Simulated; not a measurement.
**Fields on a plane of hypothetical ZnIn2O4 (space group I-4)**

```
CELL_PARAMETERS angstrom
     -2.39389     2.39389     5.04689
      2.39389    -2.39389     5.04689
      2.39389     2.39389    -5.04689
ATOMIC_POSITIONS crystal
  In 0.50000 0.50000 0.00000
  In 0.25000 0.75000 0.50000
  Zn 0.00000 0.00000 0.00000
  O  0.33265 0.84897 0.95731
  O  0.89166 0.37534 0.04269
  O  0.15103 0.10834 0.48368
  O  0.62466 0.66735 0.51632
```

The slice is a (001) plane (indices of the conventional cell) through the point (0.625, 0.667, 0.516) (fractional), spanned by u = [101] and v = [011] in vectors of this cell: u (4.79 Å) and v (4.79 Å, at 90° to u). It covers one period; positions are fractions (u, v).

Atoms on it: O at (0.53, 0.44); O at (0.00, 0.00).

Calculation: PBE (plane waves to 420 eV, PAW, scalar-relativistic). k mesh 10×10×10. Inside the PAW spheres the values are not all-electron values, and peaks at nuclei hang on which shells count as valence. ZnIn2O4 was placed on the given prototype; in this space group it isn't among the measured cells at hand, so it is a hypothetical phase, unless it forms under other conditions. ZnIn2O4 was relaxed with its symmetry unable to fall.

```
|9999886644331111000000001122223355668899|
|8888775544221100000000111122333344557788|
|6666554433110000000000112222333344555566|
|5544443322110000000011222233334444444455|
|3333221111000000111122223333444444444433|
|2222110000000011222233333344444444333333|
|1111000000001122334444444444444444333322|
|1100000000112233445566666655444433332211|
|0000000000113344667788887766554433222211|
|0000000011223355778899998877554433221111|
|0000001111224455779999999977664433221111|
|1111111122334455779999999977554433221111|
|1111112222334455667788888866554433222211|
|2222222233333344556677776655443333222222|
|3333333333333344445555555544443333333333|
|5555444433333333333344443333333333444455|
|6666554444333333222222222222333344555566|
|8888775544333322222211112222223344557788|
|9999886644332222111111111122223355668899|
|9999886655332211110000111122223355668899|
```
Scale: ten equal steps from -1.80 (start of '0') to 0.88 (end of '9'), in the order '0123456789'. Values: log₁₀ of the valence density in e/Å³. The map has 20 points along u (two characters each, u = 0 at the left) and 20 along v (v = 0 in the bottom row). The scale is logarithmic, as a density can span decades between atoms and voids.

```
|xxxx8887766554444xxx|
|xxx799987765433332xx|
|xx79999887653210122x|
|67899999876420000024|
|68999999886520000024|
|67899999987530000014|
|57889999987531000013|
|5678999986xx32100124|
|56788998xxxxxx222234|
|56778887xxxxxx344445|
|66677776xxxxxx355555|
|66666665xxxxxx455555|
|66554454xxxxxx454455|
|665433343xxxx4444455|
|66543223455555444456|
|55543223456655434455|
|xx44333345665444444x|
|xxx454445565554454xx|
|xxxx5666666555554xxx|
|xxxx6777666555554xxx|
```
Scale: ten equal steps from 0.00 (start of '0') to 8.46 (end of '9'), in the order '0123456789'. Values: electrostatic potential energy of an electron, from the cell's mean, in eV. The map has 20 points along u (one character each, u = 0 at the left) and 20 along v (v = 0 in the bottom row). Points within 0.8 Å of a nucleus are blanked (x), as the pseudised field means little there. Values under 0 eV are set to 0. The zero, the cell's mean, hangs on the PAW cores.
